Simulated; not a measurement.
## NiPt: settings compared

The input file (plane waves):

```yaml
crystal:
  lattice:
    - [3.85779, 0.0, 0.0]
    - [0.0, 3.85779, 0.0]
    - [0.0, 0.0, 3.70845]
  atoms:
    - { symbol: Ni, position: [0.0, 0.5, 0.5] }
    - { symbol: Ni, position: [0.5, 0.0, 0.5] }
    - { symbol: Pt, position: [0.0, 0.0, 0.0] }
    - { symbol: Pt, position: [0.5, 0.5, 0.0] }
  symmetry: { tolerance: 0.0003 }
kpoints:
  mp_grid: { grid: [5, 5, 5], shift: [0, 0, 0] }
magnetization:
  spin_polarized: false
scf:
  occupations: { method: fermi_dirac }
hamiltonian:
  pseudopotentials: { kind: paw }
  xc: r2scan
basis:
  ecutwfc: 500
output:
  forces: true
  stress: true
  eigenvalues: true
```

The command:

```bash
dft run input.yaml --threads 1 --pin off --max-ram 2560MiB --backend cpu --events-out ev --progress --plain --runs-dir out
```

Origin of the cell: a known structure type with other elements, at an estimated volume, so it need not be a known compound.

The smearing width isn't typed, so it takes its default of 0.1 eV.

Output of this run (shortened):

```
SCF iter   1: F=—  HF=-36764.230992 eV  Δρ=2.12e-2  dr2=1.52e-1  dr2_τ=7.93e-2  defer=11
SCF iter   2: F=—  HF=-36764.352892 eV  Δρ=1.63e-2  dr2=1.50e-1  dr2_τ=4.34e-3  defer=24
SCF iter   3: F=—  HF=-36764.346653 eV  Δρ=1.65e-2  dr2=1.02e-1  dr2_τ=4.06e-3  defer=24
SCF iter   4: F=—  HF=-36764.340342 eV  Δρ=6.02e-3  dr2=1.44e-2  dr2_τ=2.35e-4  defer=24
SCF iter   5: F=—  HF=-36764.339688 eV  Δρ=9.40e-4  dr2=4.00e-4  dr2_τ=1.97e-5  defer=24
SCF iter   6: F=—  HF=-36764.339914 eV  Δρ=9.79e-4  dr2=3.58e-4  dr2_τ=2.24e-6  defer=24
SCF iter   7: F=—  HF=-36764.339904 eV  Δρ=1.66e-4  dr2=1.09e-5  dr2_τ=2.32e-7  defer=24
SCF iter   8: F=—  HF=-36764.339907 eV  Δρ=4.92e-5  dr2=1.29e-6  dr2_τ=4.06e-8  defer=24
SCF iter   9: F=-36764.339908 eV  HF=-36764.339908 eV  Δρ=1.50e-5  dr2=7.89e-8  dr2_τ=5.53e-9
SCF 1 converged in 9 iterations: F = -36764.339908 eV  dr2 = 7.89e-8
SCF converged after 9 iterations
Free energy (F): -36764.339908 eV
Harris-Foulkes:  -36764.339908 eV  (|F-HF|=7.06e-8)
Internal energy: -36764.070253 eV  (E = F + TS)
E sigma→0 (E₀):  -36764.205080 eV
Entropy (-TS):   -0.269655 eV (-67.414 meV/atom)
Fermi energy:    19.361323 eV
--- Per-component energies (eV) ---
  E_band       = -979.404729
  E_kinetic    = 1835.645690
  E_local      = -10357.640311  (includes V_loc(G=0)·N_el)
  E_nonlocal   = 1693.603676
  E_hartree    = 4212.361301
  E_xc         = -655.027364
  E_vxc        = -904.409268  (∫ρ·V_xc dr)
  E_paw        = -22255.689659  (= ΣΔE_a)
  E_vpaw       = -1731.278748  (= ΣTr[D̂ρ^β])
  E_aug_tail   = 0.000778  (compensation charges beyond the density's cutoff)
  E_vtau       = 59.934650  (kinetic-family band-sum trace: ∫τ·v_τ [+ j·A + Jᵃ·Aᵃ] dr)
  E_ewald      = -11236.261237
  E_core_change = -1.063126  (= ΣΔE_core)
  E_smearing   = -0.269655  (= −TS)
  Σ components = -36764.339908   (vs F -36764.339908, Δ=0.00e0)
--- Forces (eV/Å), atoms counted from 1 ---
  atom   1  Ni     0.000000    -0.000000    -0.000000
  atom   2  Ni     0.000000     0.000000    -0.000000
  atom   3  Pt     0.000000    -0.000000     0.000000
  atom   4  Pt     0.000000     0.000000     0.000000
  max |Σ_I F_I| component: 0.0 eV/Å
--- Stress (GPa, compression-positive) ---
      -11.530357      -0.000000       0.000000
       -0.000000     -11.530357       0.000000
        0.000000       0.000000     -14.782396
  P = ⅓ Tr σ = -12.6144 GPa (-126.144 kbar)
```

The same input was run again with these changes:

1. `scf.occupations.method` fermi_dirac → cold; `scf.occupations.width` default → 0.1; `hamiltonian.dispersion` default → d3bjatm
2. `scf.occupations.method` fermi_dirac → gaussian; `scf.occupations.width` default → 0.025; `kpoints.mp_grid.grid` [5, 5, 5] → [4, 4, 4]
3. `kpoints.mp_grid.shift` [0, 0, 0] → [0.5, 0.5, 0.5]
4. `kpoints.mp_grid.shift` [0, 0, 0] → [0.5, 0.5, 0.5]; `scf.lower_state_search` default → standard

```csv
run,end,SCF iterations,P (GPa),max force component (eV/Å),moment (μB),ΔE(σ→0) (meV/atom)
base,converged,9,-12.61,0.000,–,0
1,converged,9,-14.33,0.000,–,–
2,converged,10,-13.13,0.000,–,40.63
3,converged,10,-12.75,0.000,–,8.09
4,converged,10,-12.75,0.000,–,8.09
```

Energies are compared only where functional, datasets, charge and starting cell are the same.

Not properties of the system: run 2 (too coarse or loose: `kpoints.mp_grid.grid` = [4, 4, 4]).

Caveats of the base run: no spin polarisation, so a magnetic state may lie lower; no spin-orbit coupling, though heavy elements are present; the k mesh is coarse if the cell is a metal.

The base run ran for 3.3 s on 1 thread of Intel(R) Xeon(R) 6975P-C (Granite Rapids) (shared host), peak memory 0.53 GiB, from the program's own first density.
